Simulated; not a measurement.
InSe at a changed volume — ¹¹³In NMR of the central transition

Cell: an entry of the Crystallography Open Database (COD), relaxed with PBE at fixed cell and then changed (volume scaled by 0.94, ions relaxed).

Space group P6_3/mmc (No. 194); a = 3.9673, c = 16.5844 Å, γ = 120.00°.

| site | Wyckoff | site symmetry | x | y | z |
| --- | --- | --- | --- | --- | --- |
| In | 4f | 3m. | 0.3333 | 0.6667 | 0.1664 |
| Se | 4f | 3m. | 0.3333 | 0.6667 | 0.5872 |

One atom of each set is listed.

Computed with an electronic-structure code: DFT, PBE, plane waves and PAW, scalar-relativistic, 420 eV cutoff, Γ-centred 13×13×3 k-points, Fermi–Dirac smearing 0.05 eV.

¹¹³In has I = 9/2 and Q = 761.0 mb (Pyykkö 2018); at 18.8 T its Larmor frequency is ν₀ = 176.1 MHz (from the bare nuclear moment; shielding lowers the observed one by a per cent or two). Only the quadrupole interaction is simulated: positions count from each site's isotropic chemical shift, and shift anisotropy, dipolar and J coupling are left out.

Simulated pattern of one In site (static powder, Gaussian broadening 80 kHz):

(offset (kHz), height): (-1272.3, 0), (-1220.0, 10), (-1167.7, 69), (-1115.4, 100), (-1063.1, 71), (-1010.8, 54), (-958.5, 46), (-906.2, 41), (-853.9, 38), (-801.6, 35), (-749.3, 33), (-697.0, 32), (-644.7, 31), (-592.4, 30), (-540.1, 29), (-487.8, 28), (-435.5, 28), (-383.2, 27), (-330.9, 27), (-278.6, 27), (-226.3, 26), (-174.0, 26), (-121.7, 26), (-69.4, 26), (-17.1, 25), (35.2, 21), (87.5, 21), (139.8, 22), (192.1, 23), (244.4, 23), (296.7, 25), (349.0, 26), (401.3, 29), (453.6, 33), (505.9, 38), (558.2, 50), (610.5, 71), (662.8, 49), (715.0, 7), (767.3, 0)

Problem. Which |C_Q| and η does the pattern imply?

Solution. The pattern spans 1803 kHz before broadening and its centre of gravity is at -346 kHz, which fixes P_Q; the places of the horns and steps fix η. That gives P_Q = 210 MHz, |C_Q| = 210 MHz and η = 0.00. The sign of C_Q can't be read from the pattern.

An axis of threefold or higher order runs through In, so V_zz lies along it and η is zero.

Without spin–orbit coupling (the program notes it for In) the gradients can shift by some per cent, and by up to a factor of two, as the program warns.

The run behind this (8 atoms in its input) took 81 s of wall time on one thread of Intel Xeon 6975P-C (Granite Rapids), with a peak memory of 0.89 GiB. The command was `dft run input.yaml --threads 1 --pin off --max-ram 3072MiB --backend cpu --events-out ev --progress --plain --runs-dir out`. The host was shared, so the time is rough. The program was a development build.
